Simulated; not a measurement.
InP:
```yaml
crystal:
  lattice:
    - [4.12145, 0.00000, 0.00000]
    - [-2.06073, 3.56928, 0.00000]
    - [0.00000, 0.00000, 9.24918]
  atoms:
    - { symbol: In, position: [0.00000, 0.49982, 0.66667] }
    - { symbol: In, position: [0.50018, 0.50018, 0.00000] }
    - { symbol: In, position: [0.49982, 0.00000, 0.33333] }
    - { symbol: P, position: [0.00000, 0.49990, 0.16667] }
    - { symbol: P, position: [0.50010, 0.50010, 0.50000] }
    - { symbol: P, position: [0.49990, 0.00000, 0.83333] }
```

Relaxed with PBEsol. Special points in fractions of this cell's reciprocal vectors: Γ (0.000, 0.000, 0.000); M (0.500, 0.000, 0.000); K (0.333, 0.333, 0.000); A (0.000, 0.000, 0.500); L (0.500, 0.000, 0.500); H (0.333, 0.333, 0.500).

Task: List the band energies nearest the Fermi level at these points for PBEsol in a plane-wave PAW code.

Result: In eV from the Fermi level; about four levels below and three above (degenerate sets whole), none deeper than 8.9 eV; points with the same levels are listed once.

```json
[
 {"k": "Γ", "below": "-0.60 -0.60 -0.38 -0.05 -0.01", "above": "1.93 1.93 3.79 3.79"},
 {"k": "M", "below": "-2.16 -1.72 -1.51 -1.34", "above": "0.91 1.10 1.86"},
 {"k": "K", "below": "-3.15 -3.15 -2.12 -1.49 -1.49", "above": "0.54 2.29 2.29"},
 {"k": "A", "below": "-0.59 -0.50 -0.50 -0.17", "above": "1.67 1.67 1.78"},
 {"k": "L", "below": "-1.96 -1.93 -1.80 -1.55", "above": "1.01 1.70 2.39"},
 {"k": "H", "below": "-3.33 -3.33 -1.88 -1.20", "above": "2.36 2.54 2.54"}
]
```

Space group P6_422. The start of the workflow was typed in or built on a structure type; neither database checked (COD, Materials Project) lists it. It is not the phase usual at ambient conditions (space group No. 216). Symmetry was held in the PBEsol relaxation; of distortions, only those at the zone centre were tested. Point labels and valley counts follow the cell and symmetry of the run, lower than the named group. The Fermi level of a semimetal is unsure by some 0.05 eV on such meshes. Spin–orbit coupling is left out wherever it is not named.

Potentials: the earlier of the program's two PAW sets. The files were generated under PBE; for other functionals the program regenerates the frozen cores, and for LDA and PBEsol the local potential too.
